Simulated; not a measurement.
ZnS in space group P3m1 (No. 156; Pearson symbol hP16) under volume change, DFT-PBE with PAW potentials, shape and atoms relaxed at each volume.

| V (Å³/atom) | E − E(relaxed) (meV/atom) | P (GPa) | gap on the k-mesh (eV) |
|---|---|---|---|
| 18.358 | … | … | … |
| 18.963 | 17.6 | 4.92 | 2.32 |
| 19.568 | 4.2 | 2.26 | 2.18 |
| 20.173 | 0.0 | 0.00 | 2.04 |
| 20.779 | 3.7 | -1.92 | 1.92 |
| 21.384 | 14.1 | -3.55 | 1.79 |
| 21.989 | … | … | … |

Some entries are withheld; supply them.


- 18.358, E − E(relaxed) (meV/atom): 41.9
- 18.358, P (GPa): 8.06
- 18.358, gap on the k-mesh (eV): 2.46
- 21.989, E − E(relaxed) (meV/atom): 30.2
- 21.989, P (GPa): -4.93
- 21.989, gap on the k-mesh (eV): 1.68

What does a third-order Birch–Murnaghan fit give for V₀, B₀ and B′?

V₀ = 20.17 Å³/atom, B₀ = 69.3 GPa, B′ = 4.4.

How does the gap respond to pressure near equilibrium?

dE_g/d ln V ≈ -4.3 eV, so dE_g/dP = −(dE_g/d ln V)/B₀ ≈ 62 meV/GPa (for the gap sampled on this mesh).

The first step of the workflow began from a Materials Project structure, measured or hypothetical; the Crystallography Open Database files this formula in space group No. 156, but the cells were not matched. It is not the phase usual at ambient conditions (space group No. 186, 216). The PBE relaxation kept the symmetry of its start; whether a distortion lowers the energy is not shown.

Potentials: the later of the program's two PAW sets.
